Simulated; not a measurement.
Input:

Starting cell, CsPbBr3 (cubic perovskite):

```xyz
10
Lattice="12.0056 0.0000 0.0000 6.0028 6.0028 0.0000 0.0000 0.0000 6.0028" Properties=species:S:1:pos:R:3 pbc="T T T"
Cs     0.0000     0.0000     0.0000
Cs     6.0028     0.0000     0.0000
Pb    15.0070     3.0014     3.0014
Pb     9.0042     3.0014     3.0014
Br    12.0056     3.0014     3.0014
Br     6.0028     3.0014     3.0014
Br    15.0070     3.0014     0.0000
Br     9.0042     3.0014     0.0000
Br     3.0014     0.0000     3.0014
Br     9.0042     0.0000     3.0014
```

The atoms are displaced by Q × the pattern below (from a DFPT mode at M = (0.5, 0.5, 0.0), largest move 1; Q in Å), at fixed cell. (q is in reciprocal vectors of the primitive cell; the cell shown is doubled to hold the pattern.)

| atom | x | y | z |
|---|---|---|---|
| Br5 | 0.000 | -1.000 | 0.000 |
| Br6 | 0.000 | 1.000 | 0.000 |
| Br9 | 1.000 | 0.000 | 0.000 |
| Br10 | -1.000 | 0.000 | 0.000 |

Atoms not listed stay in place.

The numbers are results of PBE (plane waves to 420 eV, PAW, scalar-relativistic), not measurements. k mesh 6×6×6 (Γ-centred), Fermi-Dirac smearing 0.05 eV. The energy includes the smearing's −TS. CsPbBr3 was relaxed with its symmetry unable to fall. Spin-orbit coupling is left out, though Pb is heavy. This is a high-temperature form of CsPbBr3. ΔE is measured from the undisplaced structure.

The scan covers Q from -0.660 to 0.660 Å in 13 points.

**Question.** Is this a single well or a double well?

**Answer.** A double well: the undisplaced structure is a maximum between two minima.

**Question.** Which space group does the distorted structure have?

**Answer.** P4/mbm (No. 127), lowered from Pm-3m.

**Question.** What is the energy change at Q = 0.660 Å?

**Answer.** -86.7 meV/cell.

**Question.** By a smooth curve through the points, how far does the most displaced atom move to reach the deepest minimum?

**Answer.** 0.62 Å from zero.

**Question.** By a smooth curve, how deep is the well, measured from the undisplaced structure?

**Answer.** 88.1 meV/cell, cell held fixed.

(A displaced cell: forces are minus the slopes of the energy, force constants its curvatures, and phonons follow from these.)
